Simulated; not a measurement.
CuCl (zinc blende, space group No. 216), a = b = c = 5.3575 Å, α = β = γ = 90.00°; the cell used has 2 atoms.

Relaxed with r²SCAN. Plane-wave PAW r²SCAN gives a gap of 0.97 eV.

### Question
What gap does HSE06 give on the same cell (PAW)?

### Answer
2.41 eV, 1.44 eV more. The hybrid was solved on a coarser mesh and at special points; its gap is the smallest among all of these.

| k | v1 r²SCAN | c1 r²SCAN | v1 HSE06 | c1 HSE06 |
|---|---|---|---|---|
| Γ | 0.00 | 0.97 | 0.00 | 2.41 |
| X | -1.18 | 3.65 | [?] | [?] |
| L | -0.60 | 3.35 | [?] | [?] |
| W | -0.84 | 5.29 | [?] | [?] |
| K | -0.94 | 4.49 | [?] | [?] |

### Question
Top valence (v1) and lowest conduction level (c1) in eV from each method's valence maximum (which need not be a listed point): supply the withheld HSE06 values.

### Answer

- K, v1 HSE06: -1.17
- K, c1 HSE06: 5.92
- L, v1 HSE06: -0.70
- L, c1 HSE06: 4.86
- X, v1 HSE06: -1.47
- X, c1 HSE06: 5.00
- W, v1 HSE06: -1.08
- W, c1 HSE06: 6.73

Cost on shared cores: the r²SCAN run (SCF on a 9×9×9 mesh, then bands and DOS) roughly 16 core-seconds, the HSE06 run (SCF on 7×7×7, then a few points) around 80 core-seconds (rough); the tasks are unlike.

Space group F-43m (zinc blende). The cell was relaxed with r²SCAN under the symmetry of its start; phonons on a q-mesh show no instability. No spin polarisation was allowed.

Potentials: the later of the program's two PAW sets.
